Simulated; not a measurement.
# Computed properties of YbPb

YbPb:
```cif
data_PbYb
_chemical_formula_sum 'Pb1 Yb1'
_space_group_name_H-M_alt 'P 1'
_space_group_IT_number 1
_cell_length_a 3.58120
_cell_length_b 3.58120
_cell_length_c 4.41865
_cell_angle_alpha 90.000
_cell_angle_beta 90.000
_cell_angle_gamma 90.000
loop_
_space_group_symop_operation_xyz
  'x, y, z'
loop_
_atom_site_label
_atom_site_type_symbol
_atom_site_fract_x
_atom_site_fract_y
_atom_site_fract_z
_atom_site_occupancy
Pb1 Pb 0.00000 0.00000 0.00000 1
Yb1 Yb 0.50000 0.50000 0.50000 1
```

Space group P4/mmm (No. 123), L1₀ or tetragonal B2; conventional cell a = 3.581 Å, b = 3.581 Å, c = 4.419 Å, α = 90.00°, β = 90.00°, γ = 90.00°.

Method: plane-wave PAW r²SCAN. Structure relaxed to zero pressure with the same functional. Other levels are named where they apply.

### Cell and energy

| Property | Value |
|---|---|
| Volume per atom | 28.33 Å³ |
| Density | 11.14 g/cm³ |
| Formation energy from the elements (no fitted shifts) | -632 meV/atom |

### Electronic structure

| Item | Result |
|---|---|
| Electronic character | metallic (no gap) |
| Density of states at the Fermi level | 0.64 states/eV per atom (mean over ±0.08 eV) |

### Magnetism

| Property | Value |
|---|---|
| Magnetic order | non-magnetic (starting moments vanished) |

### Mechanics

| Item | Result |
|---|---|
| Bulk modulus (Birch–Murnaghan fit) | 44.2 GPa |
| Pressure derivative B′ | 4.6 |

### Charges

| Quantity | Value |
|---|---|
| Bader charges | Pb -1.25, Yb +1.25 e |

The workflow started from an entry of the Crystallography Open Database (COD). Its standing as an ambient phase is unchecked. The r²SCAN relaxation kept the symmetry of its start; its stability against distortions is not shown here. The workflow began spin-polarised and lost its moments. The cell computed holds one magnetic atom, so no antiferromagnetic order was within reach. The 4f shell is in the valence. No Hubbard U is applied. Axis ratios of metals converge slowly with the k-mesh, so a and c are less sure than the volume. The references are the lowest solids computed at this level, not always the standard phases. Scalar-relativistic: spin–orbit coupling is off unless named, which matters more the heavier the elements.

Potentials: the later of the program's two PAW sets.
